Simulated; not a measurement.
HfO2 in space group Pbca (No. 61; Hf on 8c, O on 8c, O on 8c) at seven volumes, plane-wave PAW r²SCAN, shape and atoms relaxed at each. One row is withheld.

| V (Å³/atom) | P (GPa) | gap on the k-mesh (eV) |
|---|---|---|
| 10.054 | 25.67 | 5.24 |
| 10.386 | 16.23 | 5.11 |
| 10.717 | ? | ? |
| 11.048 | 0.01 | 4.84 |
| 11.380 | -6.71 | 4.71 |
| 11.711 | -12.49 | 4.61 |
| 12.043 | -17.29 | 4.53 |

**Question.** Fit the shown pressures and predict the withheld one.

**Answer.** Third-order Birch–Murnaghan: P = (3/2)B₀(x^(7/2) − x^(5/2))[1 + (3/4)(B′ − 4)(x − 1)] with x = (V₀/V)^(2/3). Least squares on the six rows gives V₀ = 11.048 Å³/atom, B₀ = 233.9 GPa, B′ = 3.35. At V = 10.717, x = 1.0205 and P = 7.49 GPa. The run itself gave 7.66 GPa.

**Question.** Do the same for the gap.

**Answer.** A parabola in y = ln(V/V₀) gives E_g = 4.83 + (-4.0)y + (4)y² eV; at y = -0.0304 that is 4.96 eV. The run gave 4.98 eV.

The first step of the workflow began from a Materials Project structure, measured or hypothetical; the Crystallography Open Database files this formula in space group No. 61, but the cells were not matched. It is not the phase usual at ambient conditions (monoclinic, space group No. 14). Symmetry was held in the r²SCAN relaxation; its stability against distortions is not shown here. The run is not spin-polarised. Scalar-relativistic: spin–orbit coupling is off unless named, which matters more the heavier the elements.

Potentials: the earlier of the program's two PAW sets. The files were generated under PBE; for other functionals the program regenerates the frozen cores, and for LDA and PBEsol the local potential too.
